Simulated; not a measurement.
Al2HgSe4:
```cif
data_Al4Hg2Se8
_chemical_formula_sum 'Al4 Hg2 Se8'
_space_group_name_H-M_alt 'I-4'
_space_group_IT_number 82
_space_group_name_Hall 'I -4'
_cell_length_a 5.80936
_cell_length_b 5.80936
_cell_length_c 10.82252
_cell_angle_alpha 90.000
_cell_angle_beta 90.000
_cell_angle_gamma 90.000
loop_
_atom_site_label
_atom_site_type_symbol
_atom_site_symmetry_multiplicity
_atom_site_Wyckoff_symbol
_atom_site_fract_x
_atom_site_fract_y
_atom_site_fract_z
_atom_site_occupancy
Al1 Al 2 d 0.50000 0.00000 0.25000 1
Al2 Al 2 b 0.00000 0.00000 0.50000 1
Hg1 Hg 2 a 0.00000 0.00000 0.00000 1
Se1 Se 8 g 0.26926 0.27218 0.13768 1
```
(The calculation used a cell of 7 atoms; values per cell refer to that cell.)

Relaxed with r²SCAN. r²SCAN (plane waves, PAW) gives a gap of 1.94 eV.

What gap does HSE06 give on the same cell (PAW)?

2.41 eV, 0.47 eV more. The hybrid was solved on a coarser mesh and at special points; the gap given is the minimum over both.

Cost on shared cores: the r²SCAN run (SCF on a 7×7×7 mesh, then bands and DOS) about 7 core-minutes (a rough figure), the HSE06 run (SCF on 4×4×4, then a few points) around 6 core-minutes (rough); the tasks are unlike.

The first step of the workflow began from a Materials Project structure, measured or hypothetical; the Crystallography Open Database files this formula in space group No. 82, but the cells were not matched. Whether it is the stable phase at ambient conditions was not checked. Symmetry was held in the r²SCAN relaxation; whether a distortion lowers the energy is not shown. Spin–orbit coupling is left out wherever it is not named.

Potentials: the later of the program's two PAW sets.
